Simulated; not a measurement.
TaW$_{3}$ (Cu3Au type, Pm-3m) at seven volumes, the unnamed program at the PBEsol level (PAW), scaled uniformly. One row is withheld.

```json
[
 {"V (Å³/atom)": "15.026", "P (GPa)": "30.62"},
 {"V (Å³/atom)": "15.522", "P (GPa)": "?"},
 {"V (Å³/atom)": "16.017", "P (GPa)": "8.75"},
 {"V (Å³/atom)": "16.512", "P (GPa)": "0.00"},
 {"V (Å³/atom)": "17.008", "P (GPa)": "-7.57"},
 {"V (Å³/atom)": "17.503", "P (GPa)": "-14.12"},
 {"V (Å³/atom)": "17.998", "P (GPa)": "-19.76"}
]
```

Fit the shown pressures and predict the withheld one.

Third-order Birch–Murnaghan: P = (3/2)B₀(x^(7/2) − x^(5/2))[1 + (3/4)(B′ − 4)(x − 1)] with x = (V₀/V)^(2/3). Least squares on the six rows gives V₀ = 16.512 Å³/atom, B₀ = 270.8 GPa, B′ = 3.85. At V = 15.522, x = 1.0421 and P = 18.86 GPa. The run itself gave 18.88 GPa.

A made-up cell: these elements were put on the sites of a structure type; neither database checked (COD, Materials Project) lists it. Its standing as an ambient phase is unchecked. Symmetry was held in the PBEsol relaxation. At this level the phase is mechanically unstable. The run is not spin-polarised. Scalar-relativistic: spin–orbit coupling is off unless named, which matters more the heavier the elements.

Potentials: the earlier of the program's two PAW sets. The files were generated under PBE; for other functionals the program regenerates the frozen cores, and for LDA and PBEsol the local potential too.
